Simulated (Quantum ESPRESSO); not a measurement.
Field gradients of SnF3 from the PAW reconstruction of the field gradient on a scalar-relativistic PBE ground state (a modified build of Quantum ESPRESSO, JTH datasets). The input of pw.x:

```
&CONTROL
  calculation = 'scf'
  prefix = 'x'
  pseudo_dir = './pseudo'
  outdir = './out'
  tprnfor = .true.
/
&SYSTEM
  ibrav = 0
  nat = 8
  ntyp = 2
  ecutwfc = 45
  ecutrho = 180
  occupations = 'fixed'
  nbnd = 39
/
&ELECTRONS
  conv_thr = 1e-11
/
ATOMIC_SPECIES
Sn 118.710 Sn.GGA_PBE-JTH.UPF
F 18.998 F.GGA_PBE-JTH.UPF
CELL_PARAMETERS angstrom
   -0.000000000000     4.305485250000     4.435954500000
    4.305485250000    -0.000000000000     4.435954500000
    4.305485250000     4.305485250000     0.000000000000
ATOMIC_POSITIONS crystal
Sn     0.500000000000     0.500000000000     0.500000000000
Sn     0.000000000000    -0.000000000000    -0.000000000000
F      0.731030166400     0.268969833600     0.731030166400
F      0.268969833600     0.731030166400     0.268969833600
F      0.731030166400     0.268969833600     0.268969833600
F      0.268969833600     0.731030166400     0.731030166400
F      0.725791164200     0.725791164200     0.274208835800
F      0.274208835800     0.274208835800     0.725791164200
K_POINTS automatic
5 5 5 0 0 0
```
The cell was made here from a computed Materials Project entry: strained by +2 % along the cube axis and by -1 % across it, atoms relaxed (PBE without dispersion, pw.x of Quantum ESPRESSO, symmetry kept). The parent is SnF3 in Fm-3m; whether this form has been observed was not checked. Stability against distortions was not tested.

Vzz is the sum of three terms, each taken along its main axis: the smooth valence density, the ions (nucleus and frozen core) with the augmentation charges of all other spheres, and the all-electron minus smooth density in the atom's own sphere. The split hangs on the datasets.  Cores are frozen. Against all-electron runs on small test molecules, this scheme's |Vzz| missed by −6 to +4 % (−29 % in KF) on F. Sn had no test against all-electron runs. Spin–orbit coupling is left out, a limit on Sn.

```json
[
 {"site": "Sn1 (atom 1)", "smooth valence density": "0.016", "ions and other spheres": "-0.017", "own sphere": "[?]", "Vzz (a.u.)": "[?]"},
 {"site": "Sn2 (atom 2)", "smooth valence density": "0.054", "ions and other spheres": "-0.050", "own sphere": "[?]", "Vzz (a.u.)": "[?]"},
 {"site": "F1 (atoms 3, 4, 5, 6)", "smooth valence density": "-0.292", "ions and other spheres": "0.566", "own sphere": "[?]", "Vzz (a.u.)": "[?]"},
 {"site": "F2 (atoms 7, 8)", "smooth valence density": "-0.261", "ions and other spheres": "0.536", "own sphere": "[?]", "Vzz (a.u.)": "[?]"}
]
```

Q: What belongs in the gaps?

A: 
- Sn1 (atom 1), own sphere: 0.028
- Sn1 (atom 1), Vzz (a.u.): 0.027
- Sn2 (atom 2), own sphere: 0.370
- Sn2 (atom 2), Vzz (a.u.): 0.375
- F1 (atoms 3, 4, 5, 6), own sphere: 1.235
- F1 (atoms 3, 4, 5, 6), Vzz (a.u.): 1.508
- F2 (atoms 7, 8), own sphere: 1.268
- F2 (atoms 7, 8), Vzz (a.u.): 1.544
